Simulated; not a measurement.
An input for a plane-wave PAW code:

```yaml
crystal:
  lattice:
    - [-0.0337274957, 3.3727495703, 3.3727495703]
    - [3.3727495703, -0.0337274957, 3.3727495703]
    - [3.3390220746, 3.3390220746, 0.0]
  atoms:
    - { symbol: Ra, position: [0.5, 0.5, 0.5] }
    - { symbol: Se, position: [0.0, 0.0, 0.0] }
basis:
  ecutwfc: 600
  ecutrho_ratio: 5
kpoints:
  mp_grid: { grid: [8, 8, 8] }
hamiltonian:
  xc: pbesol
scf:
  occupations: { method: gaussian, width: 0.05 }
output:
  forces: true
  stress: true
  eigenvalues: true
```

The structure was built from a prototype; whether the compound forms in it isn't claimed.

Q: Before reading the output: what should come out?

A: Pressure 0.0 GPa, gap on the mesh 2.04 eV (PBEsol, scalar-relativistic).

Output, machine lines left out:

```
Pseudopotentials: kind: paw
Pseudopotential: Ra, paw, valence charge 20, recommended cutoff 540 eV (normal), Ra.paw
Pseudopotential: Se, paw, valence charge 16, recommended cutoff 420 eV (normal), Se.paw
Crystal: 2 atoms, lattice volume = 76.725 Å³
Basis set: ecut = 600 eV, 2609 PW (Γ), exchange–correlation on 90×90×90 points (8 copies of the dense FFT grid, shifted against one another)
Bands: 22, of which v1, the nominal top of the filled ones, is band 18 counted from 1 (17 counted from 0)
Symmetry: 8 space group operations
Space group: Immm (ITA 71), of the structure as read, at distance tolerance 4.2e-5 Å
k-points: 95 of 512
Initial density: superposition of atomic densities (chi_scale 0.1, normalization cell, long waves kept (reshape's long-wave potential 0.00 eV rms))
Initial wavefunctions: pseudopotential atomic-orbital guess
Functional: x = pbesol(κ = 0.804, μ = 0.12346), c = pbesol(β = 0.046)
```

```
SCF iter   1: F=—  HF=-20616.089520 eV  |F-HF|=—  |Δ(HF+E_count)|=         —  Δρ=6.58e-2  dr2=6.95e0
SCF iter   2: F=—  HF=-20613.792920 eV  |F-HF|=—  |Δ(HF+E_count)|=    2.30e0  Δρ=3.15e-2  dr2=1.01e0
SCF iter   3: F=—  HF=-20613.447959 eV  |F-HF|=—  |Δ(HF+E_count)|=   3.45e-1  Δρ=1.29e-2  dr2=8.95e-2
SCF iter   4: F=—  HF=-20613.418140 eV  |F-HF|=—  |Δ(HF+E_count)|=   2.98e-2  Δρ=1.61e-3  dr2=1.82e-3
SCF iter   5: F=—  HF=-20613.417965 eV  |F-HF|=—  |Δ(HF+E_count)|=   1.75e-4  Δρ=3.00e-4  dr2=3.85e-5
SCF iter   6: F=—  HF=-20613.418072 eV  |F-HF|=—  |Δ(HF+E_count)|=   1.08e-4  Δρ=5.39e-5  dr2=6.09e-6
SCF iter   7: F=—  HF=-20613.418070 eV  |F-HF|=—  |Δ(HF+E_count)|=   2.05e-6  Δρ=1.26e-5  dr2=3.58e-7
SCF iter   8: F=-20613.418070 eV  HF=-20613.418070 eV  |F-HF|=3.47e-8  |Δ(HF+E_count)|=   9.22e-8  Δρ=5.01e-6  dr2=4.44e-8
```

```
SCF 1 converged in 8 iterations: F = -20613.418070 eV  dr2 = 4.44e-8
SCF converged after 8 iterations
Free energy (F): -20613.418070 eV
E sigma→0 (E₀):  -20613.418070 eV
Fermi energy:    8.619650 eV
--- Per-component energies (eV) ---
  E_band       = -942.923921
  E_kinetic    = 445.455257
  E_local      = -5564.498262  (includes V_loc(G=0)·N_el)
  E_nonlocal   = -104.863733
  E_hartree    = 2390.179041
  E_xc         = -698.546801
  E_vxc        = -295.446856  (∫ρ·V_xc dr)
  E_paw        = -13127.507043  (= ΣΔE_a)
  E_vpaw       = -203.932572  (= ΣTr[D̂ρ^β])
  E_aug_tail   = 0.000189  (compensation charges beyond the density's cutoff)
  E_ewald      = -3954.863382
  E_core_change = 1.226665  (= ΣΔE_core)
  E_smearing   =  0.000000  (= −TS)
--- Forces (eV/Å), atoms counted from 1 ---
  atom   1  Ra     0.00000000     0.00000000     0.00000000
  atom   2  Se     0.00000000     0.00000000     0.00000000
--- Stress (GPa, compression-positive) ---
        0.020847       0.264058       0.000000
        0.264058       0.020847       0.000000
        0.000000       0.000000       0.016103
  P = ⅓ Tr σ = 0.0193 GPa (0.193 kbar)
```

Absolute energies hang on the potentials; compare differences alone.

Kohn–Sham gaps of semilocal functionals lie under measured ones, often by a third or more. Spin–orbit coupling, which matters for such heavy elements, is left out.

Of two timed runs behind this (PBEsol single point; inputs of 2 atoms), the shorter needed 6.7 s of wall time and the longer 7.3 s, on 4 threads (processor not recorded). The program was a development build.
